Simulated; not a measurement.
Unnamed-code input:

Unnamed-code input:
```yaml
crystal:
  lattice:
    - [0.0, 2.1070663685, 2.1070663685]
    - [2.1070663685, 0.0, 2.1070663685]
    - [2.1070663685, 2.1070663685, 0.0]
  atoms:
    - { symbol: O, position: [0.0, 0.0, 0.0] }
    - { symbol: Mg, position: [0.5, 0.5, 0.5] }
kpoints:
  mp_grid: { grid: [11, 11, 11] }
basis: { xc_grid: 2 }
hamiltonian:
  xc: pbesol
  pseudopotentials: { kind: paw }
scf:
  occupations: { method: gaussian, width: 0.01 }
relax:
  f_tol: 0.002
  max_steps: 60
  cell: { stress_tol: 0.03 }
output: { eigenvalues: true }
```

Output (shortened):

```
Relaxation: its limit of steps is 60 (relax.max_steps)
Pseudopotentials: kind: paw
Pseudopotential: O, paw, valence charge 6
Pseudopotential: Mg, paw, valence charge 10
Functional definition: PBEsol
Crystal: 2 atoms, lattice volume = 18.710 Å³
Basis set: ecut = 420 eV, 339 PW (Γ), exchange–correlation on 40×40×40 points (8 copies of the dense FFT grid, shifted against one another)
Bands: 12, of which v1, the nominal top of the filled ones, is band 8 counted from 1 (7 counted from 0)
Symmetry: 48 space group operations
Space group: Fm-3m (ITA 225), of the structure as read, at distance tolerance 2.7e-5 Å
k-points: 56 of 1331
PAW frozen core: O, regenerated for the run's functional, and the local potential with it
PAW frozen core: Mg, regenerated for the run's functional, and the local potential with it
Initial wavefunctions: pseudopotential atomic-orbital guess
Eigensolver: davidson
Functional: x = pbesol(κ = 0.804, μ = 0.12345679012345678), c = pbesol(β = 0.046)
SCF iter   1: F=—  HF=-2475.880322 eV  |F-HF|=—  |Δ(HF+E_count)|=         —  Δρ=1.44e-2  dr2=3.09e-2  ethr=1.77e-3  ⟨swp⟩=5.9  Hψ=3964  notcnv=0
all-band conjugate gradients solve this SCF's bands
preconditioner: auto → none
SCF iter   2: F=—  HF=-2475.872148 eV  |F-HF|=—  |Δ(HF+E_count)|=   8.17e-3  Δρ=4.15e-3  dr2=3.14e-3  ethr=1.93e-4  ⟨swp⟩=2.0  Hψ=1329  notcnv=0
SCF iter   3: F=—  HF=-2475.871385 eV  |F-HF|=—  |Δ(HF+E_count)|=   7.63e-4  Δρ=6.70e-4  dr2=4.31e-5  ethr=1.96e-5  ⟨swp⟩=2.0  Hψ=1077  notcnv=0
SCF iter   4: F=—  HF=-2475.871366 eV  |F-HF|=—  |Δ(HF+E_count)|=   1.93e-5  Δρ=1.38e-4  dr2=1.48e-6  ethr=2.69e-7  ⟨swp⟩=2.0  Hψ=1217  notcnv=0
SCF iter   5: F=—  HF=-2475.871365 eV  |F-HF|=—  |Δ(HF+E_count)|=   1.24e-6  Δρ=4.75e-5  dr2=1.81e-7  ethr=9.24e-9  ⟨swp⟩=2.1  Hψ=916  notcnv=0
SCF iter   6: F=-2475.871365 eV  HF=-2475.871365 eV  |F-HF|=1.14e-9  |Δ(HF+E_count)|=   9.47e-8  Δρ=5.00e-6  dr2=2.53e-9  ethr=6.25e-10  ⟨swp⟩=5.0  Hψ=3082  notcnv=0
SCF 1 converged in 6 iterations: F = -2475.871365 eV  dr2 = 2.53e-9
relax step   1: F+E_penalty+E_count = -2475.87136461 eV  Δ(F+E_penalty+E_count) = +0.000e0 eV  max|allowed force component| = 0.0 eV/Å  Δτ_max = 0.0000 Å  P = -0.001 GPa  Ω = 18.710 Å³  (6 SCF iters, dr2 threshold 1.00e-7 eV, accepted)
Crystal: 2 atoms, lattice volume = 18.710 Å³
Initial density: handed on by an earlier stage of this run
Initial wavefunctions: pseudopotential atomic-orbital guess (no wavefunctions were taken with the density)
iter 1 solved again at ethr=9.24e-8 eV; its pass at ethr=3.10e-3 eV (dr2=1.48e-5 eV) is discarded
SCF iter   1: F=—  HF=-2475.871379 eV  |F-HF|=—  |Δ(HF+E_count)|=         —  Δρ=4.59e-6  dr2=2.01e-9  ethr=9.24e-8  ⟨swp⟩=3.0  Hψ=5755  notcnv=0
preconditioner: auto → none
SCF iter   2: F=—  HF=-2475.871365 eV  |F-HF|=—  |Δ(HF+E_count)|=   1.43e-5  Δρ=2.50e-6  dr2=4.66e-10  ethr=1.26e-11  ⟨swp⟩=3.4  Hψ=1469  notcnv=0
SCF iter   3: F=—  HF=-2475.871365 eV  |F-HF|=—  |Δ(HF+E_count)|=  1.26e-10  Δρ=5.66e-7  dr2=1.48e-11  ethr=2.92e-12  ⟨swp⟩=2.9  Hψ=1121  notcnv=0
iter 4 did not close the SCF: its close was put off for the readings that it lacked (scf_convergence_deferred on its scf_iter line)
SCF iter   4: F=-2475.871365 eV  HF=-2475.871365 eV  |F-HF|=4.55e-12  |Δ(HF+E_count)|=  2.73e-11  Δρ=1.90e-7  dr2=1.87e-12  ethr=1.00e-12  ⟨swp⟩=1.0  Hψ=672  notcnv=0
iter 5 did not close the SCF: its close was put off for the readings that it lacked (scf_convergence_deferred on its scf_iter line)
SCF iter   5: F=-2475.871365 eV  HF=-2475.871365 eV  |F-HF|=0.00e0  |Δ(HF+E_count)|=  4.09e-12  Δρ=7.14e-9  dr2=4.49e-15  ethr=1.00e-12  ⟨swp⟩=1.0  Hψ=672  notcnv=0
iter 6 did not close the SCF: its close was put off for the readings that it lacked (scf_convergence_deferred on its scf_iter line)
SCF iter   6: F=-2475.871365 eV  HF=-2475.871365 eV  |F-HF|=0.00e0  |Δ(HF+E_count)|=    0.00e0  Δρ=1.59e-9  dr2=1.90e-16  ethr=1.00e-12  ⟨swp⟩=1.0  Hψ=672  notcnv=0
iter 7 did not close the SCF: its close was put off for the readings that it lacked (scf_convergence_deferred on its scf_iter line)
SCF iter   7: F=-2475.871365 eV  HF=-2475.871365 eV  |F-HF|=4.55e-13  |Δ(HF+E_count)|=    0.00e0  Δρ=2.76e-10  dr2=4.09e-18  ethr=1.00e-12  ⟨swp⟩=1.0  Hψ=672  notcnv=0
SCF iter   8: F=-2475.871365 eV  HF=-2475.871365 eV  |F-HF|=4.55e-13  |Δ(HF+E_count)|=  4.55e-13  Δρ=3.32e-11  dr2=0.0  ethr=1.00e-12  ⟨swp⟩=1.7  Hψ=1605  notcnv=0
SCF 2 converged in 8 iterations: F = -2475.871365 eV  dr2 = 0.0
relax step   2: F+E_penalty+E_count = -2475.87136461 eV  Δ(F+E_penalty+E_count) = -1.158e-9 eV  max|allowed force component| = 0.0 eV/Å  Δτ_max = 0.0000 Å  P = -0.001 GPa  Ω = 18.710 Å³  stress off target by 9.72e-4 GPa  SCF on the basis re-selected at this cell (its energy is not comparable with the rows above)  (8 SCF iters)
basis re-selected at this cell: Δ(F+E_penalty+E_count) = -1.158e-9 eV, ΔP = +0.000 GPa vs the last step
the relaxation is at rest under the 48 symmetry operations that the run kept from its start: a minimum is not shown …
SCF converged after 8 iterations
Stability not checked (too_few_readings)
Free energy (F): -2475.871365 eV
Harris-Foulkes:  -2475.871365 eV  (|F-HF|=4.55e-13)
Internal energy: -2475.871365 eV  (E = F + TS)
E sigma→0 (E₀):  -2475.871365 eV
Fermi energy:    10.305174 eV
--- Per-component energies (eV) ---
  E_band       = -292.421431
  E_kinetic    = 254.942576
  E_local      = -1601.904386  (includes V_loc(G=0)·N_el)
  E_nonlocal   = 143.744477
  E_hartree    = 552.972186
  E_xc         = -103.900345
  E_vxc        = -133.876898  (∫ρ·V_xc dr)
  E_paw        = -433.089414  (= ΣΔE_a)
  E_vpaw       = -61.274087  (= ΣTr[D̂ρ^β])
  E_aug_tail   = 0.002515  (compensation charges beyond the density's cutoff)
  E_ewald      = -1288.733124
  E_core_change = 0.094150  (= ΣΔE_core)
  E_smearing   =  0.000000  (= −TS)
  E_closure    = 0.000000  (closes the sum)
  Σ components = -2475.871365   (vs F -2475.871365, Δ=0.00e0)
  [band-id]    e_kinetic+e_local+e_nonlocal+2·e_hartree+e_vxc+e_vpaw+e_augmentation_tail = -292.421431   (vs E_band -292.421431, Δ=4.27e-9)
--- Forces (eV/Å), atoms counted from 1 ---
  atom   1  O      0.00000000     0.00000000     0.00000000
  atom   2  Mg     0.00000000     0.00000000     0.00000000
  max |Σ_I F_I| component: 0.0 eV/Å
--- Stress (GPa, compression-positive) ---
       -0.000972       0.000000       0.000000
        0.000000      -0.000972       0.000000
        0.000000       0.000000      -0.000972
  P = ⅓ Tr σ = -0.0010 GPa (-0.010 kbar)
  The stress holds the Pulay correction. Without it, at fixed plane waves, as pw.x and ABINIT print it: P = -0.6646 GPa
  The stress includes an estimate of the error left by incomplete SCF convergence (largest component  0.0000 GPa; it does not cover the PAW one-centre terms).
--- Band table (eV; the first three rows and the last of 56) ---
  k-point 0: bands = ["-63.8634", "-30.7780", "-30.7780", "-30.7780", "-9.1917", "7.9953", "7.9953", "7.9953", "12.6150", "23.6618", "23.6618", "23.6618"]
  k-point 1: bands = ["-63.8627", "-30.7852", "-30.7787", "-30.7787", "-9.0997", "7.4353", "7.9387", "7.9387", "13.1524", "22.5448", "23.8610", "23.8610"]
  k-point 2: bands = ["-63.8608", "-30.8043", "-30.7807", "-30.7807", "-8.8427", "6.2543", "7.7909", "7.7909", "14.2277", "21.0899", "24.3022", "24.3022"]
  k-point 55: bands = ["-63.8517", "-30.8329", "-30.8295", "-30.8071", "-7.5684", "4.8722", "5.0829", "6.3521", "19.0805", "19.7583", "20.0573", "23.6657"]
  band table: 12 of 12 bands, residual norms ≤ 1.0e-3 eV
--- Relaxed structure (1 steps of the walk, 1 accepted, 1 SCFs on fresh bases) ---
  F+E_penalty+E_count = -2475.87136461 eV   max|allowed force component| = 0.0 eV/Å   (the final SCF, on the basis selected at the relaxed cell)
to start a new deck from the relaxed geometry:
  cell:  # Å, volume = 18.7096 Å³
    - [0.0, 2.1070663685, 2.1070663685]
    - [2.1070663685, 0.0, 2.1070663685]
    - [2.1070663685, 2.1070663685, 0.0]
  atoms:
    - { symbol: O, position: [0.0, 0.0, 0.0] }
    - { symbol: Mg, position: [0.5, 0.5, 0.5] }
```

Cost: roughly 4 core-seconds on shared cores.

The PBEsol relaxation kept the symmetry of its start.

Potentials: the later of the program's two PAW sets.

The unnamed code is a plane-wave DFT program.
